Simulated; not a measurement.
Consider the following.

LaGaHO$_{2}$:
```yaml
crystal:
  lattice:
    - [4.08234, 0.00000, 0.00000]
    - [0.00000, 4.08234, 0.00000]
    - [0.00000, 0.00000, 3.51030]
  atoms:
    - { symbol: La, position: [0.50000, 0.50000, 0.50000] }
    - { symbol: Ga, position: [0.00000, 0.00000, 0.00000] }
    - { symbol: O, position: [0.50000, 0.00000, 0.00000] }
    - { symbol: O, position: [0.00000, 0.50000, 0.00000] }
    - { symbol: H, position: [0.00000, 0.00000, 0.50000] }
```

This is the PBEsol-relaxed structure.

### Question
All from PBEsol in a plane-wave PAW code, unless another level is named. Estimate the electronic character.

### Answer
metallic (no gap).

### Question
Predict the formation energy from the elements (no fitted shifts).

### Answer
-1.71 eV/atom.

### Question
Next, the density of states at the Fermi level?

### Answer
0.48 states/eV per atom (mean over ±0.08 eV).

### Question
What about the gap with spin–orbit coupling?

### Answer
none (metallic).

Space group P4/mmm. The start of the workflow was typed in or built on a structure type; neither database checked (COD, Materials Project) lists it. Its standing as an ambient phase is unchecked. The cell was relaxed with PBEsol under the symmetry of its start; its stability against distortions is not shown here. With an odd number of electrons in the cell and no spin polarisation, the count alone makes it a metal. The references are the lowest solids computed at this level, not always the standard phases (solids in place of the gases). Spin–orbit coupling is left out wherever it is not named.

Potentials: the earlier of the program's two PAW sets. The files were generated under PBE; for other functionals the program regenerates the frozen cores, and for LDA and PBEsol the local potential too.
